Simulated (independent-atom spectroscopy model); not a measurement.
V₄Ni₂N: ion backscattering

Material: V₄Ni₂N, density 7.097 g/cm³ (from a DFT-relaxed cell). Calculated for a thin film: kinematic factor at the mean atomic weight, Rutherford cross section in the laboratory frame with L'Ecuyer screening, area = atoms × cross section. Energy loss, isotope splitting and nuclear resonances are left out, resolution is ideal, and atoms about as light as the ion give no peak.

Conditions: 1.5 MeV ⁴He ions, scattering angle 170°.

```tsv
energy (keV)	assignment	relative intensity	kinematic factor	cross section (b/sr)
467	N	2.0	0.3113	0.0968
1097	V	100.0	0.7316	1.22
1144	Ni	74.2	0.7625	1.81
```
